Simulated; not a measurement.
TiSi₂ (Fddd), relaxed with r²SCAN (plane waves, PAW): a = 4.7758 Å, b = 8.2281 Å, c = 8.5313 Å, α = 90.00°, β = 90.00°, γ = 90.00°.

```
Property              Result
--------------------  ------
ΔH_f (eV/atom)         -0.52
B₀ by P(V) fit (GPa)     147
```

### Question
The same phase is relaxed and computed with LDA in the same code. What are the cell and these values now?

### Answer
a = 4.7233 Å, b = 8.1224 Å, c = 8.4439 Å, α = β = γ = 90.00°.

- ΔH_f (eV/atom) = -0.66
- B₀ by P(V) fit (GPa) = 157

All cells were relaxed under the symmetry of their starts (and spin orders); stability against distortions was not tested throughout. Named crystals with no word on spin ran without spin polarisation.

Potentials: the earlier of the program's two PAW sets. The files were generated under PBE; for other functionals the program regenerates the frozen cores, and for LDA and PBEsol the local potential too.

The program is a plane-wave DFT code.

Formation energies count from the lowest solids of the elements computed at the same level, not from gases.
